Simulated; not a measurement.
A plane-wave DFT run (scalar-relativistic PAW potentials unless the input names others): input and command.

```yaml
crystal:
  lattice:
    - [3.1537973688, 1.8208457599, 4.651527164]
    - [-3.1537973688, 1.8208457599, 4.651527164]
    - [0.0, -3.6416915197, 4.651527164]
  atoms:
    - { symbol: Ge, position: [0.0100194341, 0.4899805659, 0.75] }
    - { symbol: Ge, position: [0.75, 0.0100194341, 0.4899805659] }
    - { symbol: Ge, position: [0.4899805659, 0.75, 0.0100194341] }
    - { symbol: Ge, position: [0.9899805659, 0.5100194341, 0.25] }
    - { symbol: Ge, position: [0.25, 0.9899805659, 0.5100194341] }
    - { symbol: Ge, position: [0.5100194341, 0.25, 0.9899805659] }
    - { symbol: S, position: [0.5, 0.5, 0.5] }
    - { symbol: S, position: [0.0, 0.0, 0.0] }
basis:
  ecutwfc: 420
kpoints:
  mp_grid: { grid: [6, 6, 6] }
hamiltonian:
  XC: pbe
scf:
  occupations: { method: gaussian, width: 0.1 }
  max_iter: 50
output:
  forces: true
  eigenvalues: true
  stress: true
relax:
  adjacent_minimum: "off"
  f_tol: 0.01
  max_steps: 80
  cell: { stress_tol: 0.05 }
```

```bash
dft run input.yaml --threads 1 --pin off --max-ram 2560MiB --backend cpu --events-out ev --progress --plain --runs-dir out
```

Question: Will this input run?

Answer: The program refuses it, because of a misspelt key (the key hamiltonian.xc typed as XC). With the key spelt rightly it is accepted.

Abridged log:
```
Error: YAML parse error: error: line 20 column 3: unknown field `XC`, expected one of xc, dispersion, noncollinear_xc, pseudopotentials, hubbard, deformation_potential_offset, integrals
  --> <input>:20:3
   |
18 |   mp_grid: { grid: [6, 6, 6] }
19 | hamiltonian:
20 |   XC: pbe
   |   ^ unknown field `XC`, expected one of xc, dispersion, noncollinear_xc, pseudopotentials, hubbard, deformation_potential_offset, integrals
21 | scf:
22 |   occupations: { method: gaussian, width: 0.1 }
   |
```